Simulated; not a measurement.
AlRh (CsCl type, Pm-3m) at seven volumes, PBE in a plane-wave PAW code, scaled uniformly. One row is withheld.

```
V (Å³/atom)  P (GPa)
-----------  -------
12.296         22.82
12.702         13.91
13.107          6.38
13.512          0.00
13.918         -5.39
14.323             ?
14.728        -13.80
```

Q: Fit the shown pressures and predict the withheld one.

A: Third-order Birch–Murnaghan: P = (3/2)B₀(x^(7/2) − x^(5/2))[1 + (3/4)(B′ − 4)(x − 1)] with x = (V₀/V)^(2/3). Least squares on the six rows gives V₀ = 13.513 Å³/atom, B₀ = 195.0 GPa, B′ = 4.56. At V = 14.323, x = 0.9619 and P = -9.94 GPa. The run itself gave -9.95 GPa.

A made-up cell: these elements were put on the sites of a structure type; the Crystallography Open Database copy checked does not list it. Whether it is the stable phase at ambient conditions was not checked. Symmetry was held in the PBE relaxation; whether a distortion lowers the energy is not shown. No spin polarisation was allowed.

Potentials: the later of the program's two PAW sets.
